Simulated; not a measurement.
Ca3AsN (anti-perovskite, Pm-3m), plane-wave PAW LDA, all energies at zero smearing, with the estimated change up to a 700 eV cutoff added, with one set of potentials and settings (totals compare only within such a set). Cell of 5 atoms (3 Ca, 1 As, 1 N): -10471.551 eV.

```csv
element,reference phase,E (eV/atom)
Ca,"Fm-3m, 1 atoms in the cell",-1772.6031
As,"R-3m, 2 atoms in the cell",-4773.6736
N,"P4_2/mnm, 4 atoms in the cell",-373.6497
```

Formation energy per atom, worked out: (-10471.551 − 3×(-1772.6031) − 1×(-4773.6736) − 1×(-373.6497))/5 = -1.284 eV/atom (-124 kJ per mol of atoms), at 0 K, without zero-point energy or fitted corrections.

The first step of the workflow began from a Materials Project structure, measured or hypothetical; the Crystallography Open Database copy checked does not list it. COD files the formula under space group No. 62, so this cell is another polymorph or a model. Whether it is the stable phase at ambient conditions was not checked. Symmetry was held in the LDA relaxation. At this level the phase is dynamically unstable (imaginary phonons). The references are the lowest solids computed at this level, not always the standard phases (solids in place of the gases).

Potentials: the later of the program's two PAW sets.
